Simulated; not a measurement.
GeSe (rock salt, Fm-3m) at seven volumes, LDA in a plane-wave PAW code, scaled uniformly. One row is withheld.

```json
[
 {"V (Å³/atom)": "19.082", "P (GPa)": "8.15"},
 {"V (Å³/atom)": "19.711", "P (GPa)": "5.02"},
 {"V (Å³/atom)": "20.340", "P (GPa)": "2.34"},
 {"V (Å³/atom)": "20.969", "P (GPa)": "0.06"},
 {"V (Å³/atom)": "21.598", "P (GPa)": "-1.90"},
 {"V (Å³/atom)": "22.227", "P (GPa)": "-3.58"},
 {"V (Å³/atom)": "22.856", "P (GPa)": "?"}
]
```

Task: Fit the shown pressures and predict the withheld one.

Result: P = (3/2)B₀(x^(7/2) − x^(5/2))[1 + (3/4)(B′ − 4)(x − 1)] with x = (V₀/V)^(2/3). Least squares on the six rows gives V₀ = 20.986 Å³/atom, B₀ = 70.2 GPa, B′ = 4.18. At V = 22.856, x = 0.9447 and P = -5.01 GPa. The run itself gave -5.03 GPa.

The first step of the workflow began from a Materials Project structure, measured or hypothetical; the Crystallography Open Database copy checked does not list it. It is not the phase usual at ambient conditions (space group No. 62). Symmetry was held in the LDA relaxation. At this level the phase is dynamically unstable (imaginary phonons).

Potentials: the earlier of the program's two PAW sets. The files were generated under PBE; for other functionals the program regenerates the frozen cores, and for LDA and PBEsol the local potential too.
